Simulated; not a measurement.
Al3O2 and its competing phases

These are results of DFT PBE, scalar-relativistic, plane waves, PAW, not measurements. Settings: cutoff 420 eV, Γ-centred meshes spaced at most about 0.3 Å⁻¹, and about 0.25 Å⁻¹ or finer for metals (2π included), Gaussian smearing. No spin polarisation.

The zero of energy is the elements' standard structures at the same level (O₂ as a molecule); no fitted shifts are applied.

These are static total energies at zero pressure. Weakly bound directions are ill-defined at this level, which has no dispersion term (Al3O2 P4/mmm). In Al3O2 P4/mmm an odd number of electrons in the primitive cell allows no gap without spin; a larger cell or a magnetic state could open one.

The competitors are the elements and 4 reference phases of this chemical system (from databases or known types: Al11O18, Al2O, Al2O3, AlO2), relaxed at the same level; some compounds that the Crystallography Open Database lists (AlO) aren't among them, so the margin is a lower bound.

The candidate was reached from: random cell.

```cif
data_structure
_symmetry_space_group_name_H-M 'P 1'
_symmetry_Int_Tables_number 1
_cell_length_a 3.6455
_cell_length_b 3.6455
_cell_length_c 5.1436
_cell_angle_alpha 90.000
_cell_angle_beta 90.000
_cell_angle_gamma 90.000
_cell_volume 68.36
loop_
_atom_site_label
_atom_site_type_symbol
_atom_site_fract_x
_atom_site_fract_y
_atom_site_fract_z
_atom_site_occupancy
Al1 Al 0.50000 0.00000 0.00000 1
Al2 Al 0.00000 0.50000 0.00000 1
Al3 Al 0.50000 0.50000 0.50000 1
O1 O 0.00000 0.00000 0.50000 1
O2 O 0.00000 0.00000 0.00000 1
```

Problem. Into what would it decompose?

Solution. Its formation energy is -0.398 eV/atom. The lowest competing mixture at this composition is this:

```json
{"phase": "Al", "space group": "-", "source": "element", "share of atoms": "0.3333", "ΔE_f (eV/atom)": "0.000"}
{"phase": "Al2O3", "space group": "R-3c (No. 167)", "source": "Materials Project", "share of atoms": "0.6667", "ΔE_f (eV/atom)": "-2.978"}
```

The mixture lies at -1.985 eV/atom, and the candidate lies at least 1.59 eV/atom above it. The candidate matches no cell in the subsets of the Crystallography Open Database and the Materials Project at hand. A phase this far over the hull is unlikely to be made.
